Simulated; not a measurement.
BaZrS₃ in space group Pnma (No. 62; Ba on 4c, Zr on 4a, S on 4c, S on 8d) at seven volumes, DFT-LDA with PAW potentials, shape and atoms relaxed at each. One row is withheld.

| V (Å³/atom) | P (GPa) | gap on the k-mesh (eV) |
|---|---|---|
| 21.548 | 9.04 | 0.59 |
| 22.258 | 5.63 | 0.71 |
| 22.968 | 2.64 | 0.79 |
| 23.679 | 0.00 | 0.85 |
| 24.389 | -2.27 | 0.89 |
| 25.100 | ? | ? |
| 25.810 | -5.87 | 0.97 |

Problem. Fit the shown pressures and predict the withheld one.

Solution. P = (3/2)B₀(x^(7/2) − x^(5/2))[1 + (3/4)(B′ − 4)(x − 1)] with x = (V₀/V)^(2/3). Least squares on the six rows gives V₀ = 23.684 Å³/atom, B₀ = 80.4 GPa, B′ = 3.73. At V = 25.100, x = 0.9620 and P = -4.19 GPa. The run itself gave -4.21 GPa.

Problem. Do the same for the gap.

Solution. A parabola in y = ln(V/V₀) gives E_g = 0.85 + (2.0)y + (-8)y² eV; at y = 0.0581 that is 0.94 eV. The run gave 0.93 eV.

Symmetry was held in the LDA relaxation; of distortions, only those at the zone centre were tested. No spin polarisation was allowed. Scalar-relativistic: spin–orbit coupling is off unless named, which matters more the heavier the elements.

Potentials: the later of the program's two PAW sets.
